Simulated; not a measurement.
CmTe in the CsCl-type structure

Computed with an electronic-structure code (plane waves, PAW, 420 eV cutoff): PBE+U (U_eff = 4 eV on Cm 5f) with spin–orbit coupling, two-component spinors, Γ-centred 8×8×8 mesh, 0.05 eV Gaussian smearing. The datasets are the program's generated set soft_2.

```
Cm Te
1.0
     3.84895    0.00000    0.00000
     0.00000    3.84895    0.00000
     0.00000    0.00000    3.84895
Cm Te
1 1
Direct
  0.00000 0.00000 0.00000
  0.50000 0.50000 0.50000
```

This is a trial structure: such lanthanide and actinide compounds mostly take the rock-salt structure.

Magnetic state: ferromagnetic, site spin moments Cm 6.18 μB, along [001] (Cartesian), which lowers the symmetry.

Problem. Which orbitals carry the states at the Fermi level, and how many states are there?

Solution. Within 0.1 eV of it: Cm 6d 72 %, Cm 7s 17 % (shares among the projected shells). The density of states at the Fermi level is about 0.66 states/eV per cell, averaged over 0.3 eV.

Density of states (tetrahedra, averaged over 0.4 eV; states/eV per cell of 2 atoms; energy in eV from the Fermi level; projections on Löwdin-orthogonalised atomic orbitals, summed over sites):

| E | total | Cm 6d | Cm 5f j=7/2 | Cm 5f j=5/2 | Te 5p | Cm 7s |
| --- | --- | --- | --- | --- | --- | --- |
| -6.85 | 0.0 | 0.0 | 0.0 | 0.0 | 0.0 | 0.0 |
| -6.45 | 2.7 | 0.0 | 0.2 | 2.3 | 0.1 | 0.0 |
| -6.05 | 6.6 | 0.1 | 1.7 | 4.5 | 0.2 | 0.1 |
| -5.65 | 5.2 | 0.1 | 2.5 | 2.1 | 0.4 | 0.1 |
| -5.25 | 3.9 | 0.2 | 2.7 | 0.4 | 0.5 | 0.1 |
| -4.85 | 2.4 | 0.4 | 0.6 | 0.1 | 1.1 | 0.2 |
| -4.45 | 1.8 | 0.4 | 0.1 | 0.0 | 1.1 | 0.1 |
| -4.05 | 1.5 | 0.3 | 0.1 | 0.0 | 1.0 | 0.0 |
| -3.65 | 1.4 | 0.3 | 0.0 | 0.0 | 1.0 | 0.0 |
| -3.25 | 1.3 | 0.3 | 0.0 | 0.0 | 0.9 | 0.0 |
| -2.85 | 1.2 | 0.3 | 0.0 | 0.0 | 0.8 | 0.0 |
| -2.45 | 1.2 | 0.3 | 0.0 | 0.0 | 0.8 | 0.0 |
| -2.05 | 2.0 | 0.5 | 0.0 | 0.0 | 1.3 | 0.0 |
| -1.65 | 1.1 | 0.3 | 0.0 | 0.0 | 0.7 | 0.0 |
| -1.25 | 0.4 | 0.2 | 0.0 | 0.0 | 0.2 | 0.0 |
| -0.85 | 1.0 | 0.8 | 0.0 | 0.0 | 0.1 | 0.0 |
| -0.45 | 0.9 | 0.7 | 0.0 | 0.0 | 0.1 | 0.1 |
| -0.05 | 0.7 | 0.5 | 0.0 | 0.0 | 0.0 | 0.1 |
| 0.35 | 0.8 | 0.6 | 0.0 | 0.0 | 0.1 | 0.1 |
| 0.75 | 1.7 | 1.3 | 0.1 | 0.0 | 0.1 | 0.1 |
| 1.15 | 1.9 | 1.3 | 0.1 | 0.1 | 0.1 | 0.1 |
| 1.55 | 4.5 | 1.3 | 1.0 | 1.6 | 0.1 | 0.2 |
| 1.95 | 6.7 | 1.1 | 2.9 | 2.1 | 0.1 | 0.1 |
| 2.35 | 6.1 | 1.2 | 3.5 | 0.9 | 0.1 | 0.1 |
| 2.75 | 5.3 | 1.3 | 3.0 | 0.4 | 0.2 | 0.1 |
| 3.15 | 2.9 | 1.3 | 0.8 | 0.1 | 0.3 | 0.2 |
| 3.55 | 1.9 | 1.1 | 0.1 | 0.0 | 0.3 | 0.1 |
| 3.95 | 1.7 | 1.0 | 0.1 | 0.0 | 0.3 | 0.2 |
| 4.35 | 2.0 | 1.1 | 0.1 | 0.0 | 0.4 | 0.3 |
| 4.75 | 2.5 | 1.3 | 0.0 | 0.0 | 0.5 | 0.4 |
| 5.15 | 2.1 | 1.0 | 0.0 | 0.0 | 0.4 | 0.3 |
| 5.55 | 1.5 | 0.7 | 0.0 | 0.0 | 0.3 | 0.2 |
| 5.95 | 1.9 | 0.8 | 0.0 | 0.0 | 0.3 | 0.3 |

Of the 7.04 f electrons on Cm, 3.83 have j = 5/2 and 3.21 have j = 7/2, a share of 54 % in j = 5/2. Without spin–orbit coupling the share would be 6/14 = 43 %, in the jj limit 85 %, so the shell stands 27 % of the way to jj coupling; exchange, which aligns spins across both levels, holds it back.

Open d and f shells can converge to several self-consistent states; this is the one that the run reached. Site moments are of spin, integrated over Gaussian weights of 0.5 Å, which gives about a tenth less on f atoms than spheres do. Only parallel moments were tried, so the real magnetic order may be another.

On the Cm 5f shell the spin moment is 6.64 μB and the orbital moment 0.15 μB, parallel to it, 6.79 μB net (projected on atomic orbitals, along the moments' axis).

Time and hardware: the run behind this (2 atoms in its input, 3 SCF iterations) took 84 s of wall time on 4 threads (processor not recorded). The program was a development build.
